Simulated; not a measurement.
The relaxed structure here is a generated cell of AlNi: the first start was made by placing the elements on the sites of a structure type, and the end was not matched to a known phase here, so it may be hypothetical. Known forms of AlNi include space group No. 221.

One stationary structure of AlNi. Calculation: r2SCAN (plane waves to 500 eV, PAW, scalar-relativistic).

```cif
data_Al4Ni4
_chemical_formula_sum 'Al4 Ni4'
_space_group_name_H-M_alt 'P 1'
_space_group_IT_number 1
_cell_length_a 5.01860
_cell_length_b 4.51863
_cell_length_c 4.29465
_cell_angle_alpha 90.000
_cell_angle_beta 90.000
_cell_angle_gamma 90.000
loop_
_space_group_symop_operation_xyz
  'x, y, z'
loop_
_atom_site_label
_atom_site_type_symbol
_atom_site_fract_x
_atom_site_fract_y
_atom_site_fract_z
_atom_site_occupancy
Al1 Al 0.33914 0.56442 0.25000 1
Al2 Al 0.33914 0.93558 0.75000 1
Al3 Al 0.66086 0.06442 0.25000 1
Al4 Al 0.66086 0.43558 0.75000 1
Ni1 Ni 0.85456 0.57224 0.25000 1
Ni2 Ni 0.85456 0.92776 0.75000 1
Ni3 Ni 0.14544 0.07224 0.25000 1
Ni4 Ni 0.14544 0.42776 0.75000 1
```

Determine the symmetry and give the standard cell with its independent sites.

Space group Pbcm (No. 57); a = 5.0186 Å, b = 4.5186 Å, c = 4.2947 Å, α = β = γ = 90.00°

```tsv
atom	site	symmetry	x	y	z
Al	4d	..m	0.6609	0.0644	0.2500
Ni	4d	..m	0.1454	0.0722	0.2500
```

Give the shortest distances between elements (the closest pairs, up to four, under 3.6 Å).

Al–Ni 2.43 Å; Ni–Ni 2.68 Å; Al–Al 2.72 Å.

```yaml
volume_per_atom: 12.17 Å³
band_gap: zero (metallic)
Density of states at the Fermi level: about 0.51 states/eV/atom (0.05 eV Fermi–Dirac broadening, 9×10×11 k-mesh)
magnetic_moment: zero (the starting moments vanished)
```

No spin polarisation in the result: the starting moments vanished. A magnetic state may lie lower.

The run could not lose the symmetry of its start, so the end can be a saddle point.
